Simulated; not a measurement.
TlCl:
```
CELL_PARAMETERS angstrom
      3.83042     0.00000     0.00000
      0.00000     3.83042     0.00000
      0.00000     0.00000     3.83042
ATOMIC_POSITIONS crystal
  Tl 0.00000 0.00000 0.00000
  Cl 0.50000 0.50000 0.50000
```

r²SCAN+D4 in a plane-wave PAW code gives a gap of 2.49 eV without spin–orbit coupling, maximum at X, minimum at X.

Question: What happens when spin–orbit coupling is switched on?

Answer: The gap shrinks by 0.56 eV, to 1.93 eV; maximum at X, minimum at R.

Question: Give the electron effective mass with spin–orbit coupling.

Answer: 0.33 mₑ (isotropic).

Question: Give the hole effective mass with spin–orbit coupling.

Answer: 0.28, 0.58, 0.58 mₑ (principal values).

Space group Pm-3m (CsCl type). The cell was relaxed with r²SCAN+D4 under the symmetry of its start; phonons on a q-mesh show no instability.

Potentials: the later of the program's two PAW sets.
